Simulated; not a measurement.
Starting cell, ZrSe$_{2}$ (CdI2 type):

```
CELL_PARAMETERS angstrom
      3.73512     0.00000     0.00000
     -1.86756     3.23471     0.00000
      0.00000     0.00000     6.03104
ATOMIC_POSITIONS crystal
  Zr 0.00000 0.00000 0.00000
  Se 0.33333 0.66667 0.26509
  Se 0.66667 0.33333 0.73491
```

In each cell atom 1 (Zr, nearest neighbour Se at 2.684 Å; its periodic images, 3.7 Å or more away, move with it) moves by s·(0.577, 0.577, 0.577) (along Cartesian [111]), the rest being held.

These are PBE-D3(BJ) (plane waves to 420 eV, PAW, scalar-relativistic) values and carry that method's errors. k mesh 12×12×6 (Γ-centred), Fermi-Dirac smearing 0.05 eV. Energies are smeared free energies. With partly filled bands, energies and forces of such displacements shift with the k mesh and the smearing. F⊥ is the part of the force across the line. At this level the bands of ZrSe2 touch or barely overlap; measurements give the solid a gap. The PAW data are the program's earlier set. ZrSe2 is run without spin polarisation. ZrSe2 was relaxed with its symmetry unable to fall. The zero of ΔE is the undisplaced structure.

| s (Å) | |F⊥| (eV/Å) | ΔE (meV/cell) |
|---|---|---|
| -0.540 | 3.305 | 1281 |
| -0.432 | 2.401 | … |
| -0.324 | 1.697 | … |
| -0.216 | 1.100 | … |
| -0.108 | 0.546 | … |
| 0.000 | 0.000 | 0 |
| 0.108 | 0.546 | … |
| 0.216 | 1.100 | … |
| 0.324 | 1.697 | … |
| 0.432 | 2.401 | … |
| 0.540 | 3.305 | 1281 |

### Question
Some entries are withheld; supply them.

### Answer

- -0.432, ΔE (meV/cell): 752
- -0.324, ΔE (meV/cell): 386
- -0.216, ΔE (meV/cell): 156
- -0.108, ΔE (meV/cell): 36
- 0.108, ΔE (meV/cell): 36
- 0.216, ΔE (meV/cell): 156
- 0.324, ΔE (meV/cell): 386
- 0.432, ΔE (meV/cell): 752

(For displaced atoms, the force is minus the slope of the energy, and its curvature is a force constant, which sets phonon frequencies.)
